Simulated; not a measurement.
SiBCN:
```
CELL_PARAMETERS angstrom
      2.86167     0.00000     0.00000
     -1.43084     2.47828     0.00000
      0.00000     0.00000     4.63498
ATOMIC_POSITIONS crystal
  B  0.33333 0.66667 0.49141
  Si 0.66667 0.33333 0.00172
  C  0.33333 0.66667 0.14590
  N  0.66667 0.33333 0.61096
```

Relaxed with PBEsol.

Task: Give the optical modes at the zone centre with their infrared activity from DFPT, the unnamed program at the PBEsol level (PAW).

Result: Transverse frequencies, without the LO–TO term; a row sums one degenerate level.

```csv
ω (cm⁻¹),degeneracy,IR ((D/Å)²/amu),activity,symmetry
329,2,1.70,IR,E
517,2,27.03,IR,E
742,1,11.88,IR,A1
902,1,1.06,IR,A1
952,2,44.77,IR,E
1010,1,25.69,IR,A1
```

Task: How high does the top mode go among those that the LO–TO term moves?

Result: 1092 cm⁻¹ for q along x, 1092 cm⁻¹ for q along y, 1166 cm⁻¹ for q along z.

Space group P3m1. The start of the workflow was typed in or built on a structure type; neither database checked (COD, Materials Project) lists it. Its standing as an ambient phase is unchecked. Symmetry was held in the PBEsol relaxation; phonons on a q-mesh show no instability. The volume moved by -19 % from the start of the relaxation.

Potentials: the earlier of the program's two PAW sets. The files were generated under PBE; for other functionals the program regenerates the frozen cores, and for LDA and PBEsol the local potential too.
